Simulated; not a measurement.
Relaxed-ion elastic tensor of LaOF in space group P4/nmm (No. 129; La on 2c, O on 2b, F on 2a) in GPa (Voigt order), the unnamed program at the PBEsol level (PAW); density 6.12 g/cm³, 15.72 Å³ per atom.

```
 187  97.2  70.2   0.0   0.0   0.0
97.2   187  70.2   0.0   0.0   0.0
70.2  70.2   194   0.0   0.0   0.0
 0.0   0.0   0.0  40.3   0.0   0.0
 0.0   0.0   0.0   0.0  40.3   0.0
 0.0   0.0   0.0   0.0   0.0  75.3
```

### Question
Is the crystal mechanically stable?

### Answer
Yes: the smallest eigenvalue of C is 40.3 GPa.

### Question
Work out the Voigt, Reuss and Hill averages.

### Answer
K_V = 116, K_R = 116, K_H = 116; G_V = 53.2, G_R = 49.7, G_H = 51.5 GPa.

### Question
Give Young's modulus, Poisson's ratio, Pugh's ratio and the universal anisotropy index.

### Answer
E = 9KG/(3K + G) = 134 GPa; ν = 0.31; K/G = 2.25 (ductile by the Pugh limit of 1.75); A_U = 5G_V/G_R + K_V/K_R − 6 = 0.35.

### Question
Estimate the sound speeds and the Debye temperature.

### Answer
v_l = √((K + 4G/3)/ρ) = 5490 m/s, v_t = √(G/ρ) = 2900 m/s, mean 3240 m/s; Θ = (h/k)(3n/4πV)^(1/3) v_m = 385 K.

### Question
How much does each axis shrink under pressure?

### Answer
Linear compressibilities β_i = Σ_j S_ij (j = 1 to 3): x 2.7, y 2.7, z 3.2 per TPa.

The first step of the workflow began from a Materials Project structure, measured or hypothetical; the Crystallography Open Database copy checked does not list it. COD files the formula under space group No. 166, so this cell is another polymorph or a model. Whether it is the stable phase at ambient conditions was not checked. The PBEsol relaxation kept the symmetry of its start; whether a distortion lowers the energy is not shown. Spin–orbit coupling is left out wherever it is not named.

Potentials: the later of the program's two PAW sets.
